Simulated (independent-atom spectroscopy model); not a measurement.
# X-ray reflectivity of InP / La / Al / Al₂O₃

Simulated: specular X-ray reflectivity by Parratt recursion with Névot-Croce roughness and Henke factors; no beam divergence or background; θ is the grazing angle of incidence, not 2θ. Photon energy 8047.8 eV; layers from the top.

```
layer  density (g/cm³)  thickness (nm)  roughness of its top (nm)
  InP             4.19            3.77                       0.78
   La             6.08            22.4                       0.79
   Al             2.43            26.1                       0.57
Al₂O₃             3.95       substrate                        0.7
```

(θ (°), log₁₀ R): (0.070, -0.02), (0.090, -0.03), (0.110, -0.04), (0.130, -0.05), (0.150, -0.05), (0.170, -0.07), (0.190, -0.08), (0.210, -0.09), (0.230, -0.11), (0.250, -0.14), (0.270, -0.18), (0.290, -0.25), (0.310, -0.34), (0.330, -0.55), (0.350, -0.91), (0.370, -1.12), (0.390, -1.22), (0.410, -1.34), (0.430, -1.41), (0.450, -1.72), (0.470, -2.55), (0.490, -2.25), (0.510, -2.00), (0.530, -2.15), (0.550, -2.34), (0.570, -2.39), (0.590, -2.72), (0.610, -4.53), (0.630, -3.01), (0.650, -2.63), (0.670, -2.73), (0.690, -3.08), (0.710, -3.24), (0.730, -3.40), (0.750, -4.48), (0.770, -3.62), (0.790, -3.04), (0.810, -2.96), (0.830, -3.20), (0.850, -3.61), (0.870, -3.73), (0.890, -3.99), (0.910, -5.21), (0.930, -3.70), (0.950, -3.26), (0.970, -3.21), (0.990, -3.44), (1.010, -3.82), (1.030, -3.97), (1.050, -4.15)

The reflectivity stays below one half from 0.31° on. Away from its ends the grid shows 4 minima deeper than 0.02 in log₁₀ R, and log₁₀ R is -4.1 at 1.05°.
